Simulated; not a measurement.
ZnPbO3 in space group R3c (No. 161; Zn on 6a, Pb on 6a, O on 18b) under volume change, r²SCAN in a plane-wave PAW code, shape and atoms relaxed at each volume.

```tsv
V (Å³/atom)	E − E(relaxed) (meV/atom)	P (GPa)	gap on the k-mesh (eV)
11.116	52.5	16.40	0.29
11.482	22.2	10.18	0.28
11.849	5.3	4.73	0.26
12.215	0.0	0.00	0.23
12.582	4.8	-4.06	0.19
12.948	18.1	-7.49	0.14
13.315	38.5	-10.27	0.11
```

### Question
What does a third-order Birch–Murnaghan fit give for V₀, B₀ and B′?

### Answer
V₀ = 12.22 Å³/atom, B₀ = 144 GPa, B′ = 4.1.

The workflow started from a Materials Project entry (that database holds measured and hypothetical structures alike); the Crystallography Open Database copy checked does not list it. The structure is of the LiNbO₃ type, an ordered derivative of corundum: with Zn and Pb taken as one species the cell has the higher symmetry R-3c. Its standing as an ambient phase is unchecked. Symmetry was held in the r²SCAN relaxation; of distortions, only those at the zone centre were tested. Scalar-relativistic: spin–orbit coupling is off unless named, which matters more the heavier the elements.

Potentials: the later of the program's two PAW sets.
